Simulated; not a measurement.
Input:

CaIn$_{2}$:
```
CaIn2
1.0
    4.96334     0.00000     0.00000
   -2.48167     4.29838     0.00000
    0.00000     0.00000     7.80578
Ca In
2 4
Direct
  0.00000   0.00000   0.75000
  0.00000   0.00000   0.25000
  0.33333   0.66667   0.95197
  0.66667   0.33333   0.04803
  0.66667   0.33333   0.45197
  0.33333   0.66667   0.54803
```

This is the PBE-relaxed structure.

Problem. All from plane-wave PAW PBE, unless another level is named. Estimate the density of states at the Fermi level.

Solution. 0.17 states/eV per atom (mean over ±0.08 eV).

Problem. And the formation energy from the elements (no fitted shifts)?

Solution. -447 meV/atom.

Problem. And the gap with spin–orbit coupling?

Solution. none (metallic).

Space group P6_3/mmc. The first step of the workflow began from a Materials Project structure, measured or hypothetical; the Crystallography Open Database copy checked does not list it. Whether it is the stable phase at ambient conditions was not checked. The cell was relaxed with PBE under the symmetry of its start; of distortions, only those at the zone centre were tested. The references are the lowest solids computed at this level, not always the standard phases. Spin–orbit coupling is left out wherever it is not named.

Potentials: the later of the program's two PAW sets.
